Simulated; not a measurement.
VBiO₄ in space group I4_1/a (No. 88; Bi on 4a, V on 4b, O on 16f) at seven volumes, PBE in a plane-wave PAW code, shape and atoms relaxed at each. One row is withheld.

```csv
V (Å³/atom),P (GPa),gap on the k-mesh (eV)
11.920,14.43,1.90
12.313,8.80,2.03
12.706,?,?
13.099,0.01,2.23
13.492,-3.36,2.29
13.885,-6.08,2.33
14.278,-8.22,2.36
```

Task: Fit the shown pressures and predict the withheld one.

Result: Third-order Birch–Murnaghan: P = (3/2)B₀(x^(7/2) − x^(5/2))[1 + (3/4)(B′ − 4)(x − 1)] with x = (V₀/V)^(2/3). Least squares on the six rows gives V₀ = 13.098 Å³/atom, B₀ = 120.2 GPa, B′ = 5.21. At V = 12.706, x = 1.0205 and P = 3.95 GPa. The run itself gave 4.05 GPa.

Task: Do the same for the gap.

Result: A parabola in y = ln(V/V₀) gives E_g = 2.23 + (2.5)y + (-11)y² eV; at y = -0.0304 that is 2.14 eV. The run gave 2.15 eV.

The cell was relaxed with PBE under the symmetry of its start. The workflow began spin-polarised and lost its moments. No Hubbard U is applied. Scalar-relativistic: spin–orbit coupling is off unless named, which matters more the heavier the elements.

Potentials: the later of the program's two PAW sets.
